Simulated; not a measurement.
**CsBr: electron density at the nuclei under pressure**

```
CELL_PARAMETERS angstrom
0.00000 4.09707 4.09707
4.09707 0.00000 4.09707
4.09707 4.09707 0.00000
ATOMIC_POSITIONS crystal
Cs 0.00000 0.00000 0.00000
Br 0.25000 0.25000 0.25000
```

Atom numbers follow the list: Cs1, Br2.

The conventional cell has a = 8.194 Å, b = 8.194 Å, c = 8.194 Å, α = 90.00°, β = 90.00°, γ = 90.00°. Around Cs (atom 1) lie 4 Br at 3.55 Å. Br (atom 2) is surrounded by 4 Cs at 3.55 Å.

The structure comes from a relaxation in the same program, started in the zincblende type, and has space group F-43m. Whether it is a known phase or the ground state wasn't checked.

No spin–orbit coupling, which matters for the heavy atoms here.

Theory: DFT, PBE, all-electron PAW with datasets made for the crystal, scalar-relativistic.

The runs use a Γ-centred 11×11×11 k mesh, Fermi–Dirac smearing of 0.08 eV, cutoff 160 eV (chosen by the program for this cell), no spin polarisation.

The contact density is the mean electron density over the nuclear volume; its changes follow the s electrons' response to bonding and compression. Changes below are taken from the unscaled cell, where it is 1.90031e+06 e/Å³ at Cs1, 293311 e/Å³ at Br2.

```tsv
V/V(cell)	P (GPa)	Δρ(0) Cs1 (e/Å³)	Δρ(0) Br2 (e/Å³)
0.9500	0.4	?	?
1.0000	0.0	0.00	0.00
1.0500	-0.3	-0.79	?
```

(1) Give the missing entry: row "0.9500", column "Δρ(0) Cs1 (e/Å³)".

(2) Fill in "Δρ(0) Br2 (e/Å³)" for the row "1.0500".

(3) Fill in "Δρ(0) Br2 (e/Å³)" for the row "0.9500".

The datasets are made afresh for each cell, so very small changes are uncertain. Scalar relativity leaves out the p1/2 density at heavy nuclei.

## Answers

(1) 0.91.

(2) 0.11.

(3) -0.09.

Run times: 3 timed runs behind this (inputs of 2 atoms) took 12 to 19 s of wall time each, on one thread (processor not recorded). The program was a development build.
